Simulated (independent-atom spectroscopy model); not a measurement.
**Microprobe k-ratios of Cs₂PtBr₆**

Material: Cs₂PtBr₆, density 4.937 g/cm³ (from a DFT-relaxed cell). Simulated microprobe data: single-scattering Monte Carlo (8000 tracks, Dirac elastic cross sections, Joy-Luo stopping), k-ratios against notional pure-element standards, absorption on the way out, no fluorescence or Coster-Kronig feeding. H to Be give no line.

Beam 15 keV at normal incidence, take-off angle 52.5°.

```tsv
line	mass share (%)	k-ratio	k / mass fraction	escaping fraction	mean depth (nm)
Cs Lα	28.3	0.261	0.92	0.91	310
Pt Mα	20.7	0.143	0.69	0.62	350
Br Lα	51.0	0.425	0.83	0.64	370
```

Run: 0.63 s of CPU time on 1 thread of Intel(R) Xeon(R) Processor @ 2.60GHz (shared host), peak memory 0.87 GiB. The time includes the standards where they had not yet been cached.
